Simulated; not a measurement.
A run. Input:

Input:
```yaml
crystal:
  lattice:
    - [0.0, 2.7163753972, 2.7163753972]
    - [2.7163753972, 0.0, 2.7163753972]
    - [2.7163753972, 2.7163753972, 0.0]
  atoms:
    - { symbol: Si, position: [0.0, 0.0, 0.0] }
    - { symbol: Si, position: [0.25, 0.25, 0.25] }
kpoints:
  mp_grid: { grid: [9, 9, 9] }
basis: { xc_grid: 2 }
hamiltonian:
  xc: pbesol
  pseudopotentials: { paw: { folder: ./paw }, kind: paw }
scf:
  occupations: { method: gaussian, width: 0.01 }
relax:
  f_tol: 0.01
  max_steps: 60
  cell: { stress_tol: 0.008 }
output: { eigenvalues: true }
```

Output (shortened):

```
Pseudopotential: Si, paw, valence charge 4
Functional definition: PBEsol
Crystal: 2 atoms, lattice volume = 40.087 Å³
Basis set: ecut = 420 eV, 749 PW (Γ), exchange–correlation on 54×54×54 points (8 copies of the dense FFT grid, shifted against one another)
Bands: 8, of which v1, the nominal top of the filled ones, is band 4 counted from 1 (3 counted from 0)
Symmetry: 48 space group operations
Space group: Fd-3m (ITA 227), of the structure as read, at distance tolerance 3.4e-5 Å
k-points: 35 of 729
SCF iter   1: F=—  HF=-1243.204011 eV  |F-HF|=—  |Δ(HF+E_count)|=         —  Δρ=4.58e-2  dr2=7.48e-1  ethr=3.10e-3  ⟨swp⟩=6.5  Hψ=2714  notcnv=0
preconditioner: auto → none
SCF iter   2: F=—  HF=-1243.015521 eV  |F-HF|=—  |Δ(HF+E_count)|=   1.88e-1  Δρ=1.97e-2  dr2=1.19e-1  ethr=3.10e-3  ⟨swp⟩=2.1  Hψ=693  notcnv=0
SCF iter   3: F=—  HF=-1242.986582 eV  |F-HF|=—  |Δ(HF+E_count)|=   2.89e-2  Δρ=1.49e-3  dr2=5.67e-4  ethr=1.49e-3  ⟨swp⟩=2.1  Hψ=365  notcnv=0
SCF iter   4: F=—  HF=-1242.986821 eV  |F-HF|=—  |Δ(HF+E_count)|=   2.39e-4  Δρ=2.21e-4  dr2=1.09e-5  ethr=7.09e-6  ⟨swp⟩=2.1  Hψ=539  notcnv=0
SCF iter   5: F=—  HF=-1242.986820 eV  |F-HF|=—  |Δ(HF+E_count)|=   1.11e-6  Δρ=2.41e-5  dr2=2.52e-7  ethr=1.36e-7  ⟨swp⟩=2.3  Hψ=406  notcnv=0
SCF iter   6: F=-1242.986820 eV  HF=-1242.986820 eV  |F-HF|=1.48e-10  |Δ(HF+E_count)|=   1.44e-8  Δρ=2.83e-6  dr2=3.48e-9  ethr=1.25e-9  ⟨swp⟩=5.2  Hψ=1329  notcnv=0
SCF 1 converged in 6 iterations: F = -1242.986820 eV  dr2 = 3.48e-9
relax step   1: F+E_penalty+E_count = -1242.98681993 eV  Δ(F+E_penalty+E_count) = +0.000e0 eV  max|allowed force component| = 1.388e-17 eV/Å  Δτ_max = 0.0000 Å  P = +0.039 GPa  Ω = 40.087 Å³  (6 SCF iters, dr2 threshold 1.00e-7 eV, accepted)
Crystal: 2 atoms, lattice volume = 40.099 Å³
iter 1 solved again at ethr=1.70e-9 eV; its pass at ethr=3.10e-3 eV (dr2=1.36e-7 eV) is discarded
SCF iter   1: F=—  HF=-1242.986823 eV  |F-HF|=—  |Δ(HF+E_count)|=         —  Δρ=1.65e-5  dr2=1.51e-7  ethr=1.70e-9  ⟨swp⟩=2.7  Hψ=2734  notcnv=0
preconditioner: auto → none
SCF iter   2: F=—  HF=-1242.986822 eV  |F-HF|=—  |Δ(HF+E_count)|=   1.25e-6  Δρ=5.90e-6  dr2=1.73e-8  ethr=1.70e-9  ⟨swp⟩=2.0  Hψ=418  notcnv=0
SCF iter   3: F=-1242.986822 eV  HF=-1242.986822 eV  |F-HF|=4.34e-11  |Δ(HF+E_count)|=   7.07e-9  Δρ=5.94e-7  dr2=1.03e-10  ethr=4.72e-11  ⟨swp⟩=5.1  Hψ=1055  notcnv=0
SCF 2 converged in 3 iterations: F = -1242.986822 eV  dr2 = 1.03e-10
relax step   2: F+E_penalty+E_count = -1242.98682159 eV  Δ(F+E_penalty+E_count) = -1.664e-6 eV  max|allowed force component| = 3.354e-17 eV/Å  Δτ_max = 0.0000 Å  P = +0.009 GPa  Ω = 40.099 Å³  energy of the carried Pulay correction = -2.338e-7 eV  (3 SCF …
Crystal: 2 atoms, lattice volume = 40.103 Å³
iter 1 solved again at ethr=2.40e-10 eV; its pass at ethr=3.10e-3 eV (dr2=1.92e-8 eV) is discarded
SCF iter   1: F=—  HF=-1242.986823 eV  |F-HF|=—  |Δ(HF+E_count)|=         —  Δρ=6.20e-6  dr2=2.08e-8  ethr=2.40e-10  ⟨swp⟩=2.2  Hψ=2684  notcnv=0
preconditioner: auto → none
SCF iter   2: F=—  HF=-1242.986822 eV  |F-HF|=—  |Δ(HF+E_count)|=   1.19e-6  Δρ=2.33e-6  dr2=2.56e-9  ethr=2.40e-10  ⟨swp⟩=2.0  Hψ=420  notcnv=0
SCF iter   3: F=-1242.986822 eV  HF=-1242.986822 eV  |F-HF|=3.87e-12  |Δ(HF+E_count)|=  7.43e-10  Δρ=2.72e-7  dr2=2.34e-11  ethr=2.69e-12  ⟨swp⟩=3.0  Hψ=1093  notcnv=0
SCF 3 converged in 3 iterations: F = -1242.986822 eV  dr2 = 2.34e-11
relax step   3: F+E_penalty+E_count = -1242.98682164 eV  Δ(F+E_penalty+E_count) = -4.118e-8 eV  max|allowed force component| = 3.874e-17 eV/Å  Δτ_max = 0.0000 Å  P =  0.000 GPa  Ω = 40.103 Å³  energy of the carried Pulay correction = -3.072e-7 eV  (3 SCF …
Crystal: 2 atoms, lattice volume = 40.103 Å³
iter 1 solved again at ethr=1.25e-7 eV; its pass at ethr=3.10e-3 eV (dr2=9.97e-6 eV) is discarded
SCF iter   1: F=—  HF=-1242.986823 eV  |F-HF|=—  |Δ(HF+E_count)|=         —  Δρ=5.72e-7  dr2=8.69e-11  ethr=1.25e-7  ⟨swp⟩=3.1  Hψ=3675  notcnv=0
preconditioner: auto → none
SCF iter   2: F=—  HF=-1242.986822 eV  |F-HF|=—  |Δ(HF+E_count)|=   3.82e-7  Δρ=2.67e-7  dr2=1.22e-11  ethr=1.09e-12  ⟨swp⟩=3.5  Hψ=578  notcnv=0
SCF iter   3: F=—  HF=-1242.986822 eV  |F-HF|=—  |Δ(HF+E_count)|=  3.87e-12  Δρ=1.45e-7  dr2=3.24e-12  ethr=1.52e-13 (applied; sched 1.00e-12)  ⟨swp⟩=1.0  Hψ=280  notcnv=0
SCF iter   4: F=-1242.986822 eV  HF=-1242.986822 eV  |F-HF|=9.09e-13  |Δ(HF+E_count)|=  2.73e-12  Δρ=9.53e-9  dr2=2.45e-14  ethr=1.00e-12  ⟨swp⟩=3.3  Hψ=1081  notcnv=0
SCF 4 converged in 4 iterations: F = -1242.986822 eV  dr2 = 2.45e-14
relax step   4: F+E_penalty+E_count = -1242.98682220 eV  Δ(F+E_penalty+E_count) = -5.659e-7 eV  max|allowed force component| = 1.619e-17 eV/Å  Δτ_max = 0.0000 Å  P =  0.000 GPa  Ω = 40.103 Å³  stress off target by 2.71e-5 GPa  SCF on the basis re-selected at …
basis re-selected at this cell: Δ(F+E_penalty+E_count) = -5.659e-7 eV, ΔP =  0.000 GPa vs the last step
the relaxation is at rest under the 48 symmetry operations that the run kept from its start: a minimum is not shown …
SCF converged after 4 iterations
Stability not checked: this state was not tested for a lower state beside it, because too few of the mixer's solves of this state at the end of the SCF gave a …
Free energy (F): -1242.986822 eV
Harris-Foulkes:  -1242.986822 eV  (|F-HF|=9.09e-13)
Internal energy: -1242.986822 eV  (E = F + TS)
E sigma→0 (E₀):  -1242.986822 eV
Fermi energy:    6.394127 eV
--- Per-component energies (eV) ---
  E_band       = 8.591049
  E_kinetic    = 80.987875
  E_local      = -48.891859  (includes V_loc(G=0)·N_el)
  E_nonlocal   = 45.841629
  E_hartree    = 14.658694
  E_xc         = -111.719063
  E_vxc        = -95.461344  (∫ρ·V_xc dr)
  E_paw        = -995.513250  (= ΣΔE_a)
  E_vpaw       = -3.202717  (= ΣTr[D̂ρ^β])
  E_aug_tail   = 0.000075  (compensation charges beyond the density's cutoff)
  E_ewald      = -228.414045
  E_core_change = 0.063121  (= ΣΔE_core)
  E_smearing   =  0.000000  (= −TS)
  E_closure    = 0.000000  (closes the sum)
  Σ components = -1242.986822   (vs F -1242.986822, Δ=0.00e0)
  [band-id]    e_kinetic+e_local+e_nonlocal+2·e_hartree+e_vxc+e_vpaw+e_augmentation_tail = 8.591048   (vs E_band 8.591049, Δ=-5.92e-7)
--- Forces (eV/Å), atoms counted from 1 ---
  atom   1  Si     0.00000000     0.00000000     0.00000000
  atom   2  Si     0.00000000     0.00000000     0.00000000
  max |Σ_I F_I| component: 4.63e-17 eV/Å
--- Stress (GPa, compression-positive) ---
       -0.000027       0.000000       0.000000
        0.000000      -0.000027       0.000000
        0.000000       0.000000      -0.000027
  P = ⅓ Tr σ =  0.0000 GPa ( 0.000 kbar)
--- Band table (eV; the first three rows and the last of 35) ---
  k-point 0: bands = ["-5.8229", "6.1568", "6.1568", "6.1568", "8.6757", "8.6757", "8.6757", "9.4500"]
  k-point 1: bands = ["-5.6612", "4.7997", "5.9164", "5.9164", "8.6419", "9.0279", "9.0279", "10.5648"]
  k-point 2: bands = ["-5.1855", "2.7140", "5.4899", "5.4899", "8.2174", "9.5541", "9.5541", "12.5173"]
  k-point 34: bands = ["-2.0981", "-0.9374", "2.0529", "2.7029", "9.9278", "10.0031", "10.7312", "12.4636"]
--- Relaxed structure (3 steps of the walk, 3 accepted, 1 SCFs on fresh bases) ---
  F+E_penalty+E_count = -1242.98682220 eV   max|allowed force component| = 1.619e-17 eV/Å   (the final SCF, on the basis selected at the relaxed cell)
  cell:  # Å, volume = 40.1032 Å³
    - [0.0, 2.716750002603334, 2.716750002603334]
    - [2.716750002603334, 0.0, 2.716750002603334]
    - [2.716750002603334, 2.716750002603334, 0.0]
  atoms:
    - { symbol: Si, position: [0.0, 0.0, 0.0] }
    - { symbol: Si, position: [0.25, 0.25, 0.25] }
```

Cost: roughly 7 core-seconds on shared cores.

Symmetry was held in the PBEsol relaxation.

Potentials: the earlier of the program's two PAW sets. The files were generated under PBE; for other functionals the program regenerates the frozen cores, and for LDA and PBEsol the local potential too.

The program is a plane-wave DFT code.
